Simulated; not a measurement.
An input:

Input:
```yaml
crystal:
  lattice:
    - [0.0, 4.475424734, 4.475424734]
    - [4.475424734, 0.0, 4.475424734]
    - [4.475424734, 4.475424734, 0.0]
  atoms:
    - { symbol: In, position: [0.125, 0.125, 0.125] }
    - { symbol: In, position: [0.625, 0.125, 0.125] }
    - { symbol: In, position: [0.125, 0.625, 0.125] }
    - { symbol: In, position: [0.125, 0.125, 0.625] }
    - { symbol: Mg, position: [0.75, 0.75, 0.75] }
    - { symbol: Mg, position: [0.5, 0.5, 0.5] }
    - { symbol: O, position: [0.368921324, 0.368921324, 0.368921324] }
    - { symbol: O, position: [0.8932360279, 0.368921324, 0.368921324] }
    - { symbol: O, position: [0.368921324, 0.8932360279, 0.368921324] }
    - { symbol: O, position: [0.368921324, 0.368921324, 0.8932360279] }
    - { symbol: O, position: [0.881078676, 0.881078676, 0.881078676] }
    - { symbol: O, position: [0.3567639721, 0.881078676, 0.881078676] }
    - { symbol: O, position: [0.881078676, 0.3567639721, 0.881078676] }
    - { symbol: O, position: [0.881078676, 0.881078676, 0.3567639721] }
kpoints:
  mp_grid: { grid: [6, 6, 6] }
basis: { xc_grid: 2 }
hamiltonian:
  xc: pbesol
  pseudopotentials: { paw: { folder: ./paw }, kind: paw }
scf:
  occupations: { method: gaussian, width: 0.01 }
relax:
  f_tol: 0.002
  max_steps: 60
  cell: { stress_tol: 0.015 }
output: { eigenvalues: true }
```

Problem. How many symmetry operations and irreducible k-points will the run report?

Solution. 48 operations, 16 of 216 k-points.

Problem. With a cutoff of 420 eV, how many plane waves at Γ?

Solution. 3479.

It took about 50 core-seconds (a rough figure) on shared server cores.

Space group Fd-3m (spinel). The cell is a constructed one: a structure type filled with these elements; the Crystallography Open Database copy checked does not list it. Whether it is the stable phase at ambient conditions was not checked. The cell was relaxed with PBEsol under the symmetry of its start; whether a distortion lowers the energy is not shown.

Potentials: the earlier of the program's two PAW sets. The files were generated under PBE; for other functionals the program regenerates the frozen cores, and for LDA and PBEsol the local potential too.

The program is a plane-wave DFT code.
